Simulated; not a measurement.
TaS$_{2}$:
```
CELL_PARAMETERS angstrom
      1.64993     0.95259     5.95815
     -1.64993     0.95259     5.95815
      0.00000    -1.90518     5.95815
ATOMIC_POSITIONS crystal
  Ta 0.16666 0.16666 0.16666
  S  0.58785 0.58785 0.58785
  S  0.41249 0.41249 0.41249
```

This is the PBE+D3(BJ)-relaxed structure.

All from PBE+D3(BJ) in a plane-wave PAW code, unless another level is named. Give the electronic character.

metallic (no gap).

Give the density of states at the Fermi level.

0.80 states/eV per atom (mean over ±0.08 eV).

Next, the formation energy from the elements (no fitted shifts)?

-1.10 eV/atom.

And the gap with spin–orbit coupling?

none (metallic).

Space group R3m. The workflow started from a Materials Project entry (that database holds measured and hypothetical structures alike); the Crystallography Open Database copy checked does not list it. It is not the phase usual at ambient conditions (space group No. 164). The PBE+D3(BJ) relaxation kept the symmetry of its start; of distortions, only those at the zone centre were tested. The run is not spin-polarised. With an odd number of electrons in the cell and no spin polarisation, the count alone makes it a metal. The references are the lowest solids computed at this level, not always the standard phases. Scalar-relativistic: spin–orbit coupling is off unless named, which matters more the heavier the elements.

Potentials: the later of the program's two PAW sets.
